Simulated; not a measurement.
The relaxed structure here is a generated cell of InP: the first start was made by placing the elements on the sites of a structure type, and the end was not matched to a known phase here, so it may be hypothetical. Known forms of InP include space group No. 216.

The end point of a relaxation of InP. All values below come from PBEsol (plane waves to 420 eV, PAW, scalar-relativistic).

```xyz
4
Lattice="0.0000 3.4002 3.4002 3.4002 0.0000 3.4002 3.4002 3.4002 0.0000" Properties=species:S:1:pos:R:3 pbc="T T T"
In     5.1004     5.1004     5.1004
In     3.4002     3.4002     3.4002
P      0.0000     0.0000     0.0000
P      1.7001     1.7001     1.7001
```

Problem. Determine the symmetry and give the standard cell with its independent sites.

Solution. Space group Fd-3m, origin choice 1 (No. 227); a = b = c = 6.800 Å, α = β = γ = 90.00°

```tsv
atom	site	symmetry	x	y	z
In	8a	-43m	0.0000	0.0000	0.0000
P	8b	-43m	0.5000	0.5000	0.5000
```

This is the AFLOW prototype AB_cF16_227_a_b (B32, as in NaTl).

Problem. Give the shortest distances between elements (the closest pairs, up to four, under 3.6 Å).

Solution. In–P 2.94 Å; In–In 2.94 Å; P–P 2.94 Å.

| Property | Result |
|---|---|
| Volume per atom | 19.66 Å³ |
| Density | 6.16 g/cm³ |
| Band gap | zero (metallic) |
| Density of states at the Fermi level | about 0.35 states/eV/atom (0.05 eV Fermi–Dirac broadening, 12×12×12 k-mesh) |

No spin polarisation in the result.

The run could not lose the symmetry of its start: the end is stationary, and may be a saddle point rather than a minimum.

All atoms sit on sites fixed by symmetry, so only the cell could relax.
